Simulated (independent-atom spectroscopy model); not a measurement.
**Pr₉O₁₆: X-ray fluorescence**

Material: Pr₉O₁₆, density 6.078 g/cm³ (from a DFT-relaxed cell). Calculated with the Sherman equation for a thick sample under monochromatic light: primary fluorescence only, ideal detector. Only a fixed set of main lines is modelled (Kα, Kβ; from Sc Lℓ, Lη, Lα, Lβ1-4,6,15, Lγ1-3; from Gd Mα and Mβ, which are rough), and Siegbahn partners within 80 eV are merged at their weighted mean. Lines under 1 keV or 0.3 % are left out.

Conditions: 17.479 keV photons, incidence 45°, take-off 45° from the surface.

| energy (keV) | assignment | relative intensity | depth (μm) |
| --- | --- | --- | --- |
| 4.453 | Pr Lℓ | 3.0 | 3.1 |
| 4.929 | Pr Lη | 1.5 | 3.8 |
| 5.031 | Pr Lα1,2 | 100.0 | 4.0 |
| 5.489 | Pr Lβ1 | 71.1 | 4.8 |
| 5.497 | Pr Lβ4 | 14.4 | 4.9 |
| 5.593 | Pr Lβ3 | 22.7 | 5.0 |
| 5.660 | Pr Lβ6 | 1.2 | 5.2 |
| 5.851 | Pr Lβ2,15 | 22.5 | 5.5 |
| 6.327 | Pr Lγ1 | 6.8 | 2.8 |
| 6.610 | Pr Lγ2,3 | 4.1 | 2.3 |

The depth is the 1/e sampling depth of each line in this geometry.

No peak is listed for O: its lines are not excited, lie outside the range or fall under the cut.
